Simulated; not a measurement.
MgF2 (space group Pa-3)

```
CELL_PARAMETERS angstrom
      4.86783     0.00000     0.00000
      0.00000     4.86783     0.00000
      0.00000     0.00000     4.86783
ATOMIC_POSITIONS crystal
  Mg 0.00000 0.50000 0.50000
  Mg 0.50000 0.50000 0.00000
  Mg 0.50000 0.00000 0.50000
  Mg 0.00000 0.00000 0.00000
  F  0.34103 0.15897 0.84103
  F  0.65897 0.84103 0.15897
  F  0.15897 0.84103 0.34103
  F  0.84103 0.15897 0.65897
  F  0.84103 0.34103 0.15897
  F  0.15897 0.65897 0.84103
  F  0.65897 0.65897 0.65897
  F  0.34103 0.34103 0.34103
```

A phonon eigenvector at Γ is frozen into this cell: atom i moves by Q times the vector below, so Q is the largest atomic displacement, in Å. The cell is held.

```json
[
 {"atom": "Mg1", "x": "-0.577", "y": "0.577", "z": "-0.577"},
 {"atom": "Mg2", "x": "0.577", "y": "-0.577", "z": "-0.577"},
 {"atom": "Mg3", "x": "-0.577", "y": "-0.577", "z": "0.577"},
 {"atom": "Mg4", "x": "0.577", "y": "0.577", "z": "0.577"},
 {"atom": "F5", "x": "0.510", "y": "-0.510", "z": "0.510"},
 {"atom": "F6", "x": "0.510", "y": "-0.510", "z": "0.510"},
 {"atom": "F7", "x": "-0.510", "y": "0.510", "z": "0.510"},
 {"atom": "F8", "x": "-0.510", "y": "0.510", "z": "0.510"},
 {"atom": "F9", "x": "0.510", "y": "0.510", "z": "-0.510"},
 {"atom": "F10", "x": "0.510", "y": "0.510", "z": "-0.510"},
 {"atom": "F11", "x": "-0.510", "y": "-0.510", "z": "-0.510"},
 {"atom": "F12", "x": "-0.510", "y": "-0.510", "z": "-0.510"}
]
```

Calculation: LDA (plane waves to 420 eV, PAW, scalar-relativistic). k mesh 6×6×6 (Γ-centred), Fermi-Dirac smearing 0.05 eV. Energies are smeared free energies. MgF2 was relaxed with its symmetry unable to fall. This structure of MgF2 comes from the Materials Project and wasn't matched to a measured cell, so whether it has been observed is unchecked; the measured ambient cells at hand have space group No. 136. ΔE is measured from the undisplaced structure.

```tsv
Q (Å)	ΔE (meV/cell)
-0.2800	1751
-0.2333	withheld
-0.1867	801
-0.1400	455
-0.0933	204
-0.0467	51
0.0000	0
0.0467	51
0.0933	204
0.1400	455
0.1867	801
0.2333	withheld
0.2800	1751
```

**Question.** Fit an even polynomial form (powers 2, 4) to the given rows and predict ΔE at Q = 0.2333.

**Answer.** Least squares on the 11 given rows: ΔE = (23510)·Q² + (-14960)·Q⁴, in meV/cell with Q in Å; root-mean-square residual 0.3 meV/cell. At 0.2333 the fit gives 1235 meV/cell; the calculation gives 1234 meV/cell, so the interpolation is off by 1 (+0.1 %). The quadratic term alone would give 1280 meV/cell.

(For displaced atoms, the force is minus the slope of the energy, and its curvature is a force constant, which sets phonon frequencies.)
